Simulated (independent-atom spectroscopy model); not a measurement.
## Al₆Tc: neutron scattering length density

Material: Al₆Tc, density 3.9 g/cm³ (from a DFT-relaxed cell). Calculated from tabulated bound coherent scattering lengths (real part) and cross sections, with absorption scaled as 1/v; nuclear scattering only. For elements without stable isotopes the table gives one long-lived isotope.

Wavelength 4.75 Å.

| Property | Result |
| --- | --- |
| Scattering length density | 2.48 × 10⁻⁶ Å⁻² |
| Critical q | 0.0112 Å⁻¹ |
| Absorption coefficient | 0.509 cm⁻¹ |
| Incoherent coefficient | 0.00495 cm⁻¹ |
| N × coherent cross section (no crystal structure) | 0.133 cm⁻¹ |
| 1/e length, absorption and incoherent | 19.5 mm |
| X-ray scattering length density at Cu Kα (rₑNΣf₁, Henke) | 31.0 × 10⁻⁶ Å⁻² |
